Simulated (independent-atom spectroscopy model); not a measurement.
Calculated thin-foil intensities (RBEB ionisation, xraylib yields and rates) for an ideal detector. Only a fixed set of main lines is modelled (Kα, Kβ; from Sc Lℓ, Lη, Lα, Lβ1-4,6,15, Lγ1-3; from Gd Mα and Mβ, which are rough), and Siegbahn partners within 80 eV are merged at their weighted mean. Lines under 0.5 % are left out. Conditions: 200 keV beam, spectrum up to 10 keV.

Q: Which composition gives this spectrum?

```
energy (keV)  relative intensity
       0.884                 1.2
       1.012                20.8
       1.035                 8.1
       1.107                 1.1
       2.050               100.0
       2.127                46.6
       8.266                 3.2
       8.631                19.5
       9.362                 6.6
       9.443                57.8
       9.572                 2.7
       9.975                0.64
```

In this model the signal per atom, relative to the largest, is 0.625 for the peak at 1.012, 1.00 for the peak at 2.050.

A. Zn₂Pt
B. Zn₃Pt
C. ZnPt₃
D. ZnPt

A: C. Assignments: 0.884 Zn Lℓ, 1.012 Zn Lα1,2, 1.035 Zn Lβ1, 1.107 Zn Lβ3,4, 2.050 Pt Mα1,2, 2.127 Pt Mβ, 8.266 Pt Lℓ, 8.631 Zn Kα1,2, 9.362 Pt Lα2, 9.443 Pt Lα1, 9.572 Zn Kβ1,3, 9.975 Pt Lη. Intensity over signal per atom gives Zn 20.8/0.625 ≈ 33, Pt 100.0/1.00 ≈ 100, in the ratio 1 : 3.
